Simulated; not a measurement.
Input and command of a plane-wave DFT calculation:

```yaml
crystal:
  lattice:
    - [-2.0624345988, 2.0624345988, 3.3826048176]
    - [2.0624345988, -2.0624345988, 3.3826048176]
    - [2.0624345988, 2.0624345988, -3.3826048176]
  atoms:
    - { symbol: Tl, position: [0.0, 0.0, 0.0] }
    - { symbol: Cu, position: [0.593, 0.593, 0.0] }
    - { symbol: Cu, position: [0.407, 0.407, 0.0] }
basis:
  ecutwfc: 420
kpoints:
  mp_grid: { grid: [6, 6, 6] }
hamiltonian:
  xc: pbe
scf:
  occupations: { method: gaussian, width: 0.1 }
  lower_state_search: "off"
output:
  forces: true
  stress: true
  eigenvalues: true
```

```bash
dft run input.yaml --threads 1 --pin off --max-ram 2560MiB --backend cpu --events-out ev --progress --plain --runs-dir out
```

Processor: Arm Neoverse V1, 1 thread, on a host shared with other jobs.

Estimate time, memory and problem size.

About 3.9 s on 1 thread of Arm Neoverse V1, with other jobs on the host, peak memory 0.34 GiB. It solves 31 bands at 30 k points (the mesh reduced by the symmetry that the task leaves, which can be less than the crystal's) with about 1159 plane waves, in 10 SCF iterations.
